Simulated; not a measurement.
Ba2ZnP2: gradients before and after relaxing the atoms

Start: a COD entry.

Space group Ibam (No. 72); a = 6.7560, b = 13.1080, c = 6.3850 Å.

```
site  Wyckoff  site symmetry       x       y       z
  Ba       8j            ..m  0.1912  0.3597  0.0000
  Zn       4a            222  0.0000  0.0000  0.2500
   P       8j            ..m  0.2001  0.1065  0.0000
```

One atom of each set is listed; the run and its k-mesh use a cell of 10 atoms with edges of 8.03, 8.03, 8.03 Å.

The numbers come from a DFT calculation (PBE, plane waves and PAW, scalar-relativistic, 420 eV cutoff, Γ-centred 6×6×6 k-points, Fermi–Dirac smearing 0.02 eV).

The largest force at the start is 0.059 eV/Å. Relaxing the ions at fixed cell moves them by 0.011 Å at most (atom 2, Ba) and 0.009 Å rms.

| site | moved (Å) | first shell before | first shell after | V_zz before (10²¹ V/m²) | η before |
| --- | --- | --- | --- | --- | --- |
| Ba | 0.011 | 2 Zn at 3.21 Å, 6 P at 3.31–3.47 Å | 2 Zn at 3.20 Å, 6 P at 3.30–3.46 Å | -5.66 | 0.69 |
| Zn | 0.000 | 4 P at 2.51 Å | 4 P at 2.51 Å | -0.059 | 0.32 |
| P | 0.009 | 2 Zn at 2.51 Å, angle 79° | 2 Zn at 2.51 Å, angle 79° | -3.71 | 0.27 |

(1) What are V_zz and η after the relaxation?

Results:

(1) 

```csv
site,V_zz after,η after,change of V_zz
Ba,-5.68,0.66,-0.02
Zn,0.088,0.85,–
P,-3.71,0.25,0.00
```

The largest change of V_zz along a kept axis is on Ba, from -5.66 to -5.68. On Zn the largest principal value lies along another axis in the second run, so the two V_zz can't be compared directly.

Without spin–orbit coupling (the program notes it for Ba) the gradients can shift by some per cent, and by up to a factor of two, as the program warns. With a gap of 0.7 eV on this mesh, small gradients can still move by 0.1 × 10²¹ V/m² or more as the k-mesh gets denser.

Of two timed runs behind this (inputs of 10 atoms), the shorter took 70 s of wall time and the longer 2.2 min, on one thread of Arm Neoverse V2. Launch command: `dft run input.yaml --threads 1 --pin off --max-ram 3072MiB --backend cpu --events-out ev --progress --plain --runs-dir out`. The hosts were shared, and the program was a development build.
